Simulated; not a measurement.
Simulated powder pattern, Cu Kα, λ = 1.54184 Å (kinematic, ideal powder, no thermal factors, no anomalous dispersion; the 30 strongest lines at most, above 1 %, up to 2θ = 90°):

| 2θ (°) | I/Imax (%) |
|---|---|
| 29.59 | 3.7 |
| 34.29 | 100 |
| 49.28 | 66 |
| 61.41 | 22 |
| 72.26 | 9.8 |
| 82.48 | 27 |

The pattern belongs to a structure relaxed with the unnamed program at the PBE level (PAW).

Question: Which compound is it?
A) GeS2, R-3m (Ge on 3a, S on 6c)
B) MgS, rock salt
C) FeO, rock salt
D) Mg, diamond

Answer: B, MgS, rock salt

Question: Give the lattice parameters.

Answer: a = 5.230 Å.

Space group Fm-3m (rock salt). The cell was relaxed with PBE under the symmetry of its start; phonons on a q-mesh show no instability.

Potentials: the later of the program's two PAW sets.
